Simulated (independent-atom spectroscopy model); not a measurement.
# X-ray reflectivity of MoSe₂ / V / GaAs

Model calculation of the specular X-ray reflectivity by Parratt recursion with Névot-Croce roughness and Henke factors; no beam divergence or background; θ is the grazing angle of incidence, not 2θ. Photon energy 10000 eV; layers from the top.

```
layer  density (g/cm³)  thickness (nm)  roughness of its top (nm)
MoSe₂             5.92            3.75                       0.22
    V             5.65            26.4                       0.63
 GaAs             5.32       substrate                       0.79
```

```
θ (°)  log₁₀ R
 0.08    -0.01
 0.11    -0.02
 0.14    -0.02
 0.17    -0.03
  0.2    -0.04
 0.23    -0.07
 0.26    -0.19
 0.29    -0.82
 0.32    -0.99
 0.35    -1.45
 0.38    -1.57
 0.41    -1.68
 0.44    -2.05
 0.47    -2.10
  0.5    -2.14
 0.53    -2.43
 0.56    -2.55
 0.59    -2.50
 0.62    -2.66
 0.65    -2.89
 0.68    -2.85
 0.71    -2.86
 0.74    -3.06
 0.77    -3.16
  0.8    -3.10
 0.83    -3.17
 0.86    -3.34
 0.89    -3.37
 0.92    -3.34
 0.95    -3.44
 0.98    -3.57
 1.01    -3.57
 1.04    -3.57
 1.07    -3.68
  1.1    -3.78
 1.13    -3.78
 1.16    -3.80
 1.19    -3.91
 1.22    -3.98
 1.25    -3.98
```

The reflectivity stays below one half from 0.29° on. Away from its ends the grid shows 4 minima deeper than 0.02 in log₁₀ R, and log₁₀ R is -4.0 at 1.25°. Above the critical angle this step would barely resolve the fastest fringes.
